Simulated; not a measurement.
Consider the following.

Ag2S:
```xyz
6
Lattice="3.4667 2.3263 0.0000 -3.4667 2.3263 0.0000 -0.0018 0.0000 7.2117" Properties=species:S:1:pos:R:3 pbc="T T T"
Ag     0.0000     2.3263     0.0000
Ag    -2.7274     2.3263     1.8028
Ag     2.7256     2.3263     5.4088
Ag    -0.0009     2.3263     3.6058
S     -1.5736     2.3263     5.4084
S      1.5717     2.3263     1.8032
```

This is the PBEsol-relaxed structure. x, y and z are the axes in which the lattice vectors are written.

### Question
All from the unnamed program at the PBEsol level (PAW), unless another level is named. Give the electronic dielectric constant ε∞ (DFPT).

### Answer
10.7 (xx), 12.0 (yy), 9.06 (zz).

Space group C2/m, very nearly Cmcm. The first step of the workflow began from a Materials Project structure, measured or hypothetical; the Crystallography Open Database copy checked does not list it. COD files the formula under space group No. 4, 14, so this cell is another polymorph or a model. Whether it is the stable phase at ambient conditions was not checked. The PBEsol relaxation kept the symmetry of its start; whether a distortion lowers the energy is not shown. No spin polarisation was allowed. Spin–orbit coupling is left out wherever it is not named.

Potentials: the later of the program's two PAW sets.
